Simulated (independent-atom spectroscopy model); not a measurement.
## X-ray fluorescence of NdAl₃

Material: NdAl₃, density 4.431 g/cm³ (from a DFT-relaxed cell). Calculated with the Sherman equation for a thick sample under monochromatic light: primary fluorescence only, ideal detector. Only a fixed set of main lines is modelled (Kα, Kβ; from Sc Lℓ, Lη, Lα, Lβ1-4,6,15, Lγ1-3; from Gd Mα and Mβ, which are rough), and Siegbahn partners within 80 eV are merged at their weighted mean. Lines under 1 keV or 0.3 % are left out.

Input settings:

```yaml
task: "xrf"
elements: ["Nd", "Al"]
counts: [1, 3]
density: 4.431   # g/cm^3
photon_energy: 40.0   # keV
incidence_angle: 45   # deg
take_off_angle: 45   # deg
```

Conditions: 40 keV photons, incidence 45°, take-off 45° from the surface.

```tsv
energy (keV)	assignment	relative intensity	depth (μm)
4.633	Nd Lℓ	2.9	4.9
5.146	Nd Lη	1.6	6.4
5.228	Nd Lα1,2	100.0	6.6
5.722	Nd Lβ1	78.9	8.4
5.723	Nd Lβ4	25.5	8.4
5.829	Nd Lβ3	39.8	8.8
5.893	Nd Lβ6	1.2	9.0
6.090	Nd Lβ2,15	24.3	9.8
6.604	Nd Lγ1	8.4	5.2
6.894	Nd Lγ2,3	8.0	4.4
```

The depth is the 1/e sampling depth of each line in this geometry.

No peak is listed for Al: its lines are not excited, lie outside the range or fall under the cut.
